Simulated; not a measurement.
According to the unnamed program at the HSE06 level (PAW), Al₄C₃ in the trigonal phase (R-3m; Al on 6c, Al on 6c, C on 6c, C on 3a) relaxes to a = 3.332 Å, c = 24.933 Å. C on 3a has 6 nearest neighbours from 2.17 Å (octahedral).

It is gapped at this level: 2.16 eV (indirect). The valence maximum lies at Γ and the conduction minimum at L (3 equivalent valleys).

An equation-of-state fit gives a bulk modulus of 173 GPa.

The workflow started from a Materials Project entry (that database holds measured and hypothetical structures alike); the Crystallography Open Database files this formula in space group No. 166, but the cells were not matched. Whether it is the stable phase at ambient conditions was not checked. Symmetry was held in the HSE06 relaxation; its stability against distortions is not shown here. The hybrid was solved on a coarse mesh, the path and, where they were found, the r²SCAN edge points; its band edges are the extreme levels among these.

Potentials: the later of the program's two PAW sets.
